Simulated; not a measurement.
A generated cell, not matched to a known phase here, of NaSe: Pm-3m (No. 221), cP2, CsCl type; a = b = c = 3.5301 Å, α = β = γ = 90.00°; Na 1a (0.000, 0.000, 0.000); Se 1b (0.500, 0.500, 0.500). All values below come from r2SCAN (plane waves to 500 eV, PAW, scalar-relativistic). Element references, the lowest calculated here: Se (P3₁21), Na (P6₃/mmc, not the ambient form).

Total energies (eV/atom, σ → 0; comparable only within this code, potentials and settings):

```
phase         E (eV/atom)
------------  -----------
NaSe (Pm-3m)    -3484.073
Se (P3₁21)      -5478.127
Na (P6₃/mmc)    -1488.615
```

Question: What is the formation energy of this Pm-3m form of NaSe from the elements?

Answer: E_f = -3484.073 − [1 × (-1488.615) + 1 × (-5478.127)] / 2 = -0.70 eV/atom (-1.4 eV per formula unit).

A lower structure of this composition may exist.

Static energies, no anion corrections, no zero-point energy. Values are rounded to 0.01 eV/atom. Not shown to be the ambient phase of their composition (a lower form may be missing, and a cell relaxed within its start's symmetry can be a saddle point): NaSe (Pm-3m). The compounds carry no spin polarisation. The relaxed primitive cell holds an odd number of electrons. A magnetic state may lie lower.
